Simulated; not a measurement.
Clean, relaxed (100) surface of SrCd, space group Pm-3m (No. 221) (top face towards +c; atoms held fixed, by place in the list: 1, 2):

```yaml
crystal:
  lattice:
    - [4.07215, 0.00000, 0.00000]
    - [0.00000, 4.07215, 0.00000]
    - [0.00000, 0.00000, 23.10823]
  atoms:
    - { symbol: Sr, position: [0.50000, 0.50000, 0.36783] }
    - { symbol: Cd, position: [0.00000, 0.00000, 0.45594] }
    - { symbol: Sr, position: [0.50000, 0.50000, 0.54521] }
    - { symbol: Cd, position: [0.00000, 0.00000, 0.63107] }
```

The calculation used an electronic-structure code, DFT PBE, scalar-relativistic, plane waves, PAW. Cutoff 420 eV; k points 7×7×1 on the computed 4-atom cell (Γ-centred); Gaussian smearing, width 0.10 eV; no spin polarisation. A dipole correction removes the field between periodic images along c.

E_ads counts from the clean slab and the free adsorbate (spin-polarised where it has unpaired electrons); negative means bound. With the adsorbate the cell is lengthened along c to keep the vacuum.

(1) Ge (atom) is put on the top face (one adsorbate per 16.6 Å²) at each of these sites and relaxed. Order them from strongest to weakest binding.
A. bridge (Cd-Cd) at (0.00, 0.50)
B. top (Cd) at (0.00, 0.00)
C. hollow (over Sr) at (0.50, 0.50)

Each end is the local minimum or symmetric point that its start leads to. The slab is only 6.1 Å thick, so the energies aren't converged with thickness.

For at least one of the starts the bottom face's work function also shifts by over 0.1 eV: the slab is too thin to screen the adsorbate, so the work functions aren't converged with thickness.

The adsorbed runs have no spin polarisation, so weakly bound open-shell ends lie too high.

In some of the runs charge leaks into the vacuum, so their work functions can be off.

## Answers

(1) C (-3.20 eV), A (-2.88 eV), B (-2.13 eV).

Wall-clock times, where recorded: PBE cell relaxation (2 atoms), 20 s on one thread of Arm Neoverse V1; PBE relaxation (4 runs, 4 to 5 atoms), 32 s to 2 min each on one thread (processor not recorded); PBE single point, 5.2 min on 4 threads (processor not recorded). Each time covers all that its run computed. Some hosts were shared, so the times are rough. The program was a development build.
